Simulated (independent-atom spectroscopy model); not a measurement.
Electron backscattering and penetration of Ca₂MnGaO₅

Material: Ca₂MnGaO₅, density 4.134 g/cm³ (from a DFT-relaxed cell). Monte Carlo simulation with 6000 electron tracks, free-atom Dirac elastic cross sections and the Joy-Luo stopping power; no straggling, secondaries or channelling.

Beam tilt 0° from the normal.

```
beam (keV)  backscatter coefficient  mean exit energy / beam energy  depth holding 99 % of tracks (nm)  median deposition depth (nm)  radius holding 90 % of exits (nm)
         5                     0.22                            0.65                                210                            72                                120
        20                     0.21                            0.63                               2100                           730                               1300
        25                     0.22                            0.64                               3100                          1100                               1900
```

Run: 1.6 s of CPU time on 1 thread of Intel(R) Xeon(R) Processor @ 2.60GHz (shared host), peak memory 0.87 GiB.
